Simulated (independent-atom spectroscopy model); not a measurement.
Model calculation of the refractive index n = 1 − δ + i β from Henke atomic scattering factors, independent atoms; the tables cover 30 eV to 30 keV.

The intended calculation: TiMn₂VAs₄, density 6.296 g/cm³, photon energy 2984.3 eV.

Problem. This was typed. What does the program do?

```yaml
formula: Ti4MnV2As
density: 6.296   # g/cm3
photon_energy: 2984.3   # eV
```

Solution. It runs and returns δ = 1.293e-04, β = 1.029e-05. The atom counts were typed in reverse order, Ti₄MnV₂As for TiMn₂VAs₄. The sound input gives δ = 1.298e-04 and β = 1.681e-05.
